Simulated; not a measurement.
# MgCl2: what symmetry allows forces and stress to be

```yaml
crystal:
  lattice:
    - [3.98784, 0.00000, 0.00000]
    - [0.00000, 3.99260, 0.03933]
    - [0.00000, 0.05664, 5.77660]
  atoms:
    - { symbol: Mg, position: [0.50000, 0.51227, 0.98550] }
    - { symbol: Cl, position: [0.00000, 0.46512, 0.22122] }
    - { symbol: Cl, position: [0.50000, 0.02262, 0.79328] }
```

Method: DFT PBE, scalar-relativistic, plane waves, PAW.

Cutoff 420 eV; k points 6×6×4 on the computed 3-atom cell (Γ-centred); Gaussian smearing, width 0.02 eV; no spin polarisation.

This distorted cell has space group Pm, with 2 operations.

Without a calculation: in which directions can each atom feel a force?

A force must be left unchanged by every operation that keeps its atom in place, so it lies in the space that those operations leave fixed. Atoms that the group maps onto each other feel forces of one size.
```
atom site symmetry operations at the site equivalent to atom allowed force (Cartesian)
 Mg1              m                       2                   1  in the plane normal to (1.00, 0.00, 0.00)
 Cl2              m                       2                   2  in the plane normal to (1.00, 0.00, 0.00)
 Cl3              m                       2                   3  in the plane normal to (1.00, 0.00, 0.00)
```

That leaves 6 independent force components of 9, tied by 2 conditions that the forces sum to zero, so 4 remain. A relaxation in this cell that keeps the symmetry moves the atoms in these directions alone.

And the stress tensor?

It must be invariant under the point group, which leaves 4 independent components: xz, xy vanish.

Do the computed values obey this?

Yes. Forces (eV/Å):
```
Mg1  0.000  0.144  1.023
Cl2  0.000  0.159 -0.185
Cl3  0.000 -0.303 -0.838
```

Stress (GPa, compression positive, xx yy zz yz xz xy): -1.08 3.00 1.22 0.94 0.00 0.00. The program imposes the same operations on density, forces and stress, so this confirms the analysis and is no independent test of the calculation.

The cell holds layers, and where no dispersion correction was added their binding is poorly described.

This form isn't the usual stable structure of the compound.

Run time: the PBE single point behind this (3 atoms in its input) took 5.7 s on one thread (processor not recorded). The program was a development build.
